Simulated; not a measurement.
An input:

Input:
```yaml
crystal:
  lattice:
    - [4.5667, 0.0, 0.0]
    - [0.0, 4.5667, 0.0]
    - [0.0, 0.0, 4.5667]
  atoms:
    - { symbol: Cs, position: [0.0, 0.0, 0.0] }
    - { symbol: I, position: [0.5, 0.5, 0.5] }
kpoints:
  mp_grid: { grid: [5, 5, 5] }
basis: { xc_grid: 2 }
hamiltonian:
  xc: lda
  pseudopotentials: { kind: paw }
scf:
  occupations: { method: gaussian, width: 0.05 }
relax:
  f_tol: 0.02
  max_steps: 150
  cell: {}
output: { eigenvalues: true }
```

Problem. How many symmetry operations and irreducible k-points will the run report?

Solution. 48 operations, 10 of 125 k-points.

Problem. With a cutoff of 420 eV, how many plane waves are there at Γ in the starting cell, before it relaxes?

Solution. 1863.

It took about 6 core-seconds (a rough figure) on shared server cores.

Space group Pm-3m (CsCl type). The cell was relaxed with LDA under the symmetry of its start. Scalar-relativistic: spin–orbit coupling is off unless named, which matters more the heavier the elements.

Potentials: the later of the program's two PAW sets.

The program is a plane-wave DFT code.
